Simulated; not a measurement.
BaZrO₃:
```xyz
10
Lattice="-2.9727 2.9727 4.2060 2.9727 -2.9727 4.2060 2.9727 2.9727 -4.2060" Properties=species:S:1:pos:R:3 pbc="T T T"
Ba     0.0000     2.9727     2.1030
Ba     2.9727     0.0000     2.1030
Zr     0.0000     0.0000     0.0000
Zr     0.0000     0.0000     4.2060
O      0.0000     0.0000     6.3090
O      0.0000     0.0000     2.1030
O      4.4166     1.4439     0.0000
O     -1.4439     1.5289     4.2060
O      1.5289     1.4439     4.2060
O      1.4439     1.5289     0.0000
```

Plane-wave PAW r²SCAN gives a gap of 3.74 eV without spin–orbit coupling, maximum at Γ, minimum at Γ.

### Question
What happens when spin–orbit coupling is switched on?

### Answer
The gap falls by 0.03 eV, to 3.71 eV; maximum at Γ, minimum at Γ.

### Question
Give the electron effective mass with spin–orbit coupling, band 1 of 2 at the edge.

### Answer
0.65 along x, 0.37 along z (mₑ).

### Question
Give the electron effective mass with spin–orbit coupling, band 2 of 2 at the edge.

### Answer
0.44 along x, 0.83 along z (mₑ).

### Question
Give the hole effective mass with spin–orbit coupling, band 1 of 2 at the edge.

### Answer
1.7 along x, 0.88 along z (mₑ).

### Question
Give the hole effective mass with spin–orbit coupling, band 2 of 2 at the edge.

### Answer
1.3 along x, 1.5 along z (mₑ).

Space group I4/mcm (nearly cubic perovskite). The cell lies within 0.15 Å of space group Pm-3m (cubic perovskite), so the lower symmetry may be a remainder of the relaxation. The r²SCAN relaxation kept the symmetry of its start. The run is not spin-polarised.

Potentials: the later of the program's two PAW sets.
